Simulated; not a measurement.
NaCl₃ (A15 (Cr3Si type), Pm-3n) at seven volumes, PBEsol (plane waves, PAW), scaled uniformly. One row is withheld.

```tsv
V (Å³/atom)	P (GPa)
17.767	?
18.353	2.69
18.938	1.23
19.524	0.00
20.110	-1.02
20.696	-1.88
21.281	-2.59
```

Fit the shown pressures and predict the withheld one.

Third-order Birch–Murnaghan: P = (3/2)B₀(x^(7/2) − x^(5/2))[1 + (3/4)(B′ − 4)(x − 1)] with x = (V₀/V)^(2/3). Least squares on the six rows gives V₀ = 19.525 Å³/atom, B₀ = 37.26 GPa, B′ = 4.97. At V = 17.767, x = 1.0649 and P = 4.45 GPa. The run itself gave 4.44 GPa.

The workflow started from a Materials Project entry (that database holds measured and hypothetical structures alike); the Crystallography Open Database copy checked does not list it. Its standing as an ambient phase is unchecked. Symmetry was held in the PBEsol relaxation. At this level the phase is mechanically unstable.

Potentials: the earlier of the program's two PAW sets. The files were generated under PBE; for other functionals the program regenerates the frozen cores, and for LDA and PBEsol the local potential too.
